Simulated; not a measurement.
Input:

Cu3Au (Cu3Au type)

```yaml
crystal:
  lattice:
    - [3.78050, 0.00000, 0.00000]
    - [0.00000, 3.78050, 0.00000]
    - [0.00000, 0.00000, 3.78050]
  atoms:
    - { symbol: Cu, position: [0.00000, 0.50000, 0.50000] }
    - { symbol: Cu, position: [0.50000, 0.50000, 0.00000] }
    - { symbol: Cu, position: [0.50000, 0.00000, 0.50000] }
    - { symbol: Au, position: [0.00000, 0.00000, 0.00000] }
```

In this cell atom 1 (Cu, nearest neighbour Cu at 2.673 Å; its periodic images, 3.8 Å or more away, move with it) is moved by s towards the nearest neighbour, unit vector (-0.707, -0.707, 0.000); all other atoms and the cell stay fixed.

The numbers are results of PBE (plane waves to 420 eV, PAW, scalar-relativistic), not measurements. k mesh 10×10×10 (Γ-centred), Fermi-Dirac smearing 0.05 eV. Energies are smeared free energies. With partly filled bands, energies and forces of such displacements shift with the k mesh and the smearing. Cu3Au is run without spin polarisation. Cu3Au was relaxed with its symmetry unable to fall. Spin-orbit coupling is left out, though Au is heavy. ΔE is measured from the undisplaced structure.

The scan covers s from -0.270 to 0.270 Å in 11 points.

**Question.** Is this a single well or a double well?

**Answer.** A single well with its minimum at or next to zero displacement.

**Question.** Is the energy the same for equal positive and negative displacements?

**Answer.** Even: the same for both signs. With its periodic images moving along, the atom's site symmetry in this cell is 4/mmm.

**Question.** What is the force constant k = d²E/ds² of this move at s = 0?

**Answer.** 4.95 eV/Å².

(A displaced cell: forces are minus the slopes of the energy, force constants its curvatures, and phonons follow from these.)
